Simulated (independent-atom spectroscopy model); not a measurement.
X-ray reflectivity of Ag / Ru / GaN

Model calculation of the specular X-ray reflectivity by Parratt recursion with Névot-Croce roughness and Henke factors; no beam divergence or background; θ is the grazing angle of incidence, not 2θ. Photon energy 6930.3 eV; layers from the top.

```tsv
layer	density (g/cm³)	thickness (nm)	roughness of its top (nm)
Ag	10.13	31.2	0.57
Ru	11.03	19.1	0.88
GaN	6.15	substrate	0.32
```

(θ (°), log₁₀ R): (0.070, -0.01), (0.090, -0.02), (0.110, -0.02), (0.130, -0.03), (0.150, -0.03), (0.170, -0.04), (0.190, -0.04), (0.210, -0.05), (0.230, -0.05), (0.250, -0.06), (0.270, -0.07), (0.290, -0.07), (0.310, -0.08), (0.330, -0.09), (0.350, -0.10), (0.370, -0.11), (0.390, -0.13), (0.410, -0.14), (0.430, -0.17), (0.450, -0.20), (0.470, -0.25), (0.490, -0.34), (0.510, -0.49), (0.530, -0.64), (0.550, -0.83), (0.570, -0.93), (0.590, -1.07), (0.610, -1.14), (0.630, -1.25), (0.650, -1.47), (0.670, -1.43), (0.690, -1.43), (0.710, -1.63), (0.730, -1.76), (0.750, -1.70), (0.770, -1.78), (0.790, -2.00), (0.810, -1.96), (0.830, -1.86), (0.850, -1.98), (0.870, -2.29), (0.890, -2.30), (0.910, -2.12), (0.930, -2.16), (0.950, -2.41), (0.970, -2.52), (0.990, -2.35), (1.010, -2.33), (1.030, -2.58), (1.050, -2.85), (1.070, -2.61), (1.090, -2.46), (1.110, -2.56), (1.130, -2.92), (1.150, -3.02), (1.170, -2.75), (1.190, -2.70), (1.210, -2.92), (1.230, -3.24), (1.250, -3.04)

The reflectivity stays below one half from 0.49° on. Away from its ends the grid shows 8 minima deeper than 0.02 in log₁₀ R, and log₁₀ R is -3.0 at 1.25°.
